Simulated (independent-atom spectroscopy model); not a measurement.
**Sm₃SbO₇: electron backscattering and penetration**

Material: Sm₃SbO₇, density 7.354 g/cm³ (from a DFT-relaxed cell). Monte Carlo simulation with 6000 electron tracks, free-atom Dirac elastic cross sections and the Joy-Luo stopping power; no straggling, secondaries or channelling.

Beam tilt 0° from the normal.

```csv
beam (keV),backscatter coefficient,mean exit energy / beam energy,depth holding 99 % of tracks (nm),median deposition depth (nm),radius holding 90 % of exits (nm)
7,0.37,0.73,250,74,130
15,0.37,0.73,820,240,420
25,0.38,0.73,1800,550,990
```

Run: 1.8 s of CPU time on 1 thread of Intel(R) Xeon(R) Processor @ 2.60GHz (shared host), peak memory 0.87 GiB.
